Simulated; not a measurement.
**What DFT gives for LuVO4**

```yaml
crystal:
  lattice:
    - [-3.54344, 3.54344, 3.16609]
    - [3.54344, -3.54344, 3.16609]
    - [3.54344, 3.54344, -3.16609]
  atoms:
    - { symbol: Lu, position: [0.87500, 0.12500, 0.75000] }
    - { symbol: Lu, position: [0.12500, 0.87500, 0.25000] }
    - { symbol: V, position: [0.62500, 0.37500, 0.25000] }
    - { symbol: V, position: [0.37500, 0.62500, 0.75000] }
    - { symbol: O, position: [0.64670, 0.20880, 0.43790] }
    - { symbol: O, position: [0.20880, 0.27090, 0.56210] }
    - { symbol: O, position: [0.27090, 0.20880, 0.06210] }
    - { symbol: O, position: [0.20880, 0.64670, 0.93790] }
    - { symbol: O, position: [0.35330, 0.79120, 0.56210] }
    - { symbol: O, position: [0.79120, 0.35330, 0.06210] }
    - { symbol: O, position: [0.72910, 0.79120, 0.93790] }
    - { symbol: O, position: [0.79120, 0.72910, 0.43790] }
```

Single point with PBE, collinear spin. Cutoff 420 eV, PAW datasets, 4×4×4 Γ-centred k mesh, fermi-dirac filling (width 0.1 eV).

The state carries no moments; the state need not be the lowest.

(1) Is it stable against the elements?

(2) What is the band gap?

(3) Which element gives electrons and which takes them?

(4) Describe some of the short contacts.

Origin: a database entry at a rescaled volume. Caveats: the input typed no starting moments.

Answers

(1) -2.97 eV an atom against the elements' usual phases (free molecules for gases, crystals otherwise, with no correction for O₂ or N₂), so it is bound against them; other compounds may still compete. Relaxing would lower it.

(2) The gap is 3.01 eV, direct at the points sampled. A semilocal functional usually gives too small a gap.

(3) Bader charges in e: Lu +2.24, V +2.18, O -1.11. In the mean Lu gives up most and O takes most.

(4) V–O at 1.70 Å: least valence density 1.40 e/Å³ and ELF 0.36 there. Lu–O at 2.27 Å: least valence density 0.41 e/Å³ and ELF 0.13 there. These are pseudo-fields; inside the PAW spheres they differ from the all-electron ones.

Time and hardware: the run behind this (12 atoms in its input) took 44 s on 2 threads (processor not recorded). The program was a development build.
